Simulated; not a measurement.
Each is relaxed and computed with r²SCAN (plane waves, PAW). Which is the only metal?
A. Si3Ge, P-4m2 (Si on 2g, Si on 1a, Ge on 1c)
B. Ti5Ge3, P6_3/mcm (Ti on 6g, Ti on 4d, Ge on 6g)
C. SiGe3, P-4m2 (Si on 1a, Ge on 2g, Ge on 1c)
D. GeTePt, P2_13 (Ge on 4a, Te on 4a, Pt on 4a)

B, Ti5Ge3, P6_3/mcm (Ti on 6g, Ti on 4d, Ge on 6g). Ti5Ge3: metal; SiGe3: gap 0.56 eV (indirect); GeTePt: gap 0.37 eV (indirect); Si3Ge: gap 0.56 eV (indirect). Typed or built starts, not in the databases checked: SiGe3, P-4m2 (Si on 1a, Ge on 2g, Ge on 1c); Si3Ge, P-4m2 (Si on 2g, Si on 1a, Ge on 1c). Standing as an ambient phase not checked: Ti5Ge3, P6_3/mcm (Ti on 6g, Ti on 4d, Ge on 6g); GeTePt, P2_13 (Ge on 4a, Te on 4a, Pt on 4a). All cells were relaxed under the symmetry of their starts (and spin orders); stability against distortions was not tested throughout. Rows with no word on spin ran without spin polarisation. Spin–orbit coupling is left out wherever it is not named.

Potentials: the earlier of the program's two PAW sets. The files were generated under PBE; for other functionals the program regenerates the frozen cores, and for LDA and PBEsol the local potential too.
